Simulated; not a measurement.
HgBr:
```
CELL_PARAMETERS angstrom
     -2.48030     2.48030     5.65598
      2.48030    -2.48030     5.65598
      2.48030     2.48030    -5.65598
ATOMIC_POSITIONS crystal
  Hg 0.88450 0.88450 0.00000
  Hg 0.11550 0.11550 0.00000
  Br 0.65790 0.65790 0.00000
  Br 0.34210 0.34210 0.00000
```

Relaxed with PBE. Special points in fractions of this cell's reciprocal vectors: Γ (0.000, 0.000, 0.000); X (0.000, 0.000, 0.500); P (0.250, 0.250, 0.250); N (0.000, 0.500, 0.000); M (0.500, 0.500, -0.500); S (0.298, 0.702, -0.298); S0 (-0.298, 0.298, 0.298); R (-0.096, 0.096, 0.500); G (0.500, 0.500, -0.096).

### Question
List the band energies nearest the valence-band maximum at these points for PBE in a plane-wave PAW code.

### Answer
In eV from the valence-band maximum; about four levels below and three above (degenerate sets whole), none deeper than 8.9 eV; points with the same levels are listed once.

| k | below | above |
|---|---|---|
| Γ | -1.11 -1.11 -0.65 -0.65 | 3.42 5.65 5.65 |
| X | -1.56 -1.14 -0.90 -0.57 | 3.34 4.65 5.84 |
| P | -1.86 -1.86 -0.71 -0.71 -0.44 | 2.55 5.15 5.15 |
| N | -0.69 -0.68 -0.65 0.00 | 2.97 3.91 5.32 |
| M | -1.51 -1.51 -0.49 -0.43 -0.43 | 2.82 6.14 6.80 6.80 |
| S | -0.97 -0.49 -0.23 -0.23 | 3.56 4.11 5.52 |
| R | -1.25 -1.19 -0.57 -0.56 | 3.35 4.36 5.85 |

Space group I4/mmm. The workflow started from a Materials Project entry (that database holds measured and hypothetical structures alike); the Crystallography Open Database files this formula in space group No. 139, but the cells were not matched. Its standing as an ambient phase is unchecked. The cell was relaxed with PBE under the symmetry of its start; whether a distortion lowers the energy is not shown. The volume lies over 15 % above that of the usual cell of this phase: another minimum, or an error of the functional. A crystal of weakly bound molecules computed without a dispersion correction: the cell and the soft elastic constants depend strongly on that. Spin–orbit coupling is left out wherever it is not named.

Potentials: the later of the program's two PAW sets.
